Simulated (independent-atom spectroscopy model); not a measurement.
X-ray reflectivity of CaF₂ / MgO

Calculated: specular X-ray reflectivity by Parratt recursion with Névot-Croce roughness and Henke factors; no beam divergence or background; θ is the grazing angle of incidence, not 2θ. Photon energy 8047.8 eV; layers from the top.

```
layer  density (g/cm³)  thickness (nm)  roughness of its top (nm)
 CaF₂             2.85            2.91                       0.52
  MgO             3.58       substrate                       0.61
```

```csv
θ (°),log₁₀ R
0.1,-0.01
0.15,-0.01
0.2,-0.02
0.25,-0.04
0.3,-0.82
0.35,-1.40
0.4,-1.81
0.45,-2.15
0.5,-2.45
0.55,-2.72
0.6,-2.96
0.65,-3.18
0.7,-3.37
0.75,-3.53
0.8,-3.66
0.85,-3.76
0.9,-3.84
0.95,-3.91
1,-3.97
1.05,-4.03
1.1,-4.09
1.15,-4.15
1.2,-4.21
1.25,-4.28
1.3,-4.36
1.35,-4.44
1.4,-4.52
1.45,-4.61
1.5,-4.70
1.55,-4.80
1.6,-4.90
1.65,-5.01
1.7,-5.13
1.75,-5.24
1.8,-5.36
1.85,-5.49
1.9,-5.61
1.95,-5.74
2,-5.87
2.05,-5.99
2.1,-6.11
2.15,-6.22
2.2,-6.33
2.25,-6.42
2.3,-6.51
2.35,-6.58
2.4,-6.66
2.45,-6.72
2.5,-6.79
2.55,-6.86
2.6,-6.93
2.65,-7.00
2.7,-7.07
2.75,-7.15
2.8,-7.23
2.85,-7.32
2.9,-7.41
2.95,-7.50
3,-7.60
3.05,-7.71
```

The reflectivity stays below one half from 0.3° on. Away from its ends the grid shows no minima deeper than 0.02 in log₁₀ R, and log₁₀ R is -7.7 at 3.05°.
